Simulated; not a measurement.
LaLuO3 (cubic perovskite, space group No. 221) at seven volumes, the unnamed program at the PBEsol level (PAW), scaled uniformly. One row is withheld.

```json
[
 {"V (Å³/atom)": "13.417", "P (GPa)": "17.39"},
 {"V (Å³/atom)": "13.859", "P (GPa)": "10.62"},
 {"V (Å³/atom)": "14.301", "P (GPa)": "4.88"},
 {"V (Å³/atom)": "14.744", "P (GPa)": "-0.01"},
 {"V (Å³/atom)": "15.186", "P (GPa)": "?"},
 {"V (Å³/atom)": "15.628", "P (GPa)": "-7.71"},
 {"V (Å³/atom)": "16.071", "P (GPa)": "-10.72"}
]
```

### Question
Fit the shown pressures and predict the withheld one.

### Answer
Third-order Birch–Murnaghan: P = (3/2)B₀(x^(7/2) − x^(5/2))[1 + (3/4)(B′ − 4)(x − 1)] with x = (V₀/V)^(2/3). Least squares on the six rows gives V₀ = 14.743 Å³/atom, B₀ = 150.1 GPa, B′ = 4.38. At V = 15.186, x = 0.9805 and P = -4.17 GPa. The run itself gave -4.16 GPa.

Space group Pm-3m (cubic perovskite). The cell is a constructed one: a structure type filled with these elements; neither database checked (COD, Materials Project) lists it. Its standing as an ambient phase is unchecked. The PBEsol relaxation kept the symmetry of its start. At this level the phase is dynamically unstable (imaginary phonons). Scalar-relativistic: spin–orbit coupling is off unless named, which matters more the heavier the elements.

Potentials: the earlier of the program's two PAW sets. The files were generated under PBE; for other functionals the program regenerates the frozen cores, and for LDA and PBEsol the local potential too.
